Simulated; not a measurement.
# Y3Ir: gradients before and after relaxing the atoms

Start: a Materials Project structure (computed, not necessarily an observed phase).

Space group Pnma (No. 62); a = 7.2614, b = 9.2846, c = 6.4582 Å.

| site | Wyckoff | site symmetry | x | y | z |
| --- | --- | --- | --- | --- | --- |
| Y1 | 4c | .m. | 0.0383 | 0.2500 | 0.6307 |
| Y5 | 8d | 1 | 0.1741 | 0.0646 | 0.1768 |
| Ir | 4c | .m. | 0.3852 | 0.2500 | 0.4615 |

One atom of each set is listed.

Method: Kohn–Sham DFT, PBE, plane waves and PAW, scalar-relativistic, 420 eV cutoff, Γ-centred 5×4×5 k-points, Fermi–Dirac smearing 0.05 eV.

The largest force at the start is 0.096 eV/Å. Relaxing the ions at fixed cell moves them by 0.023 Å at most (atom 13, Ir) and 0.019 Å rms.

```csv
site,moved (Å),first shell before,first shell after,V_zz before (10²¹ V/m²),η before
Y1,0.016,"2 Ir at 2.75–2.86 Å, angle 136°","2 Ir at 2.76–2.87 Å, angle 137°",-7.58,0.49
Y5,0.019,2 Ir at 2.86–2.95 Å; also 1 Ir at 3.26 Å,2 Ir at 2.87–2.94 Å; also 1 Ir at 3.26 Å,-5.74,0.96
Ir,0.023,8 Y at 2.75–3.26 Å,8 Y at 2.76–3.26 Å,17.55,0.43
```

Problem. What are V_zz and η after the relaxation?

Solution. 

```
site  V_zz after  η after  change of V_zz
  Y1       -7.61     0.53           -0.03
  Y5       -5.71     0.99           +0.03
  Ir       16.68     0.47           -0.87
```

The largest change of V_zz is on Ir, from 17.55 to 16.68. In per cent, |V_zz| changes by -1 to 0 on Y, -5 on Ir (all sites that start above 2).

The run finds no gap above 0.1 eV (a metal, or nearly one), so the gradients can move by 10 % or more with the k-mesh. Spin–orbit coupling is left out, which by the program's warning shifts gradients at and beside heavy atoms such as Ir by some per cent, and by up to a factor of two.

Time and hardware: of two timed runs behind this (inputs of 16 atoms), the shorter needed 39 s of wall time and the longer 91 s, on one thread of AMD EPYC 9R45 (Zen 5). Launch command: `dft run input.yaml --threads 1 --pin off --max-ram 3072MiB --backend cpu --events-out ev --progress --plain --runs-dir out`. The hosts were shared, so the times are rough. The program was a development build.
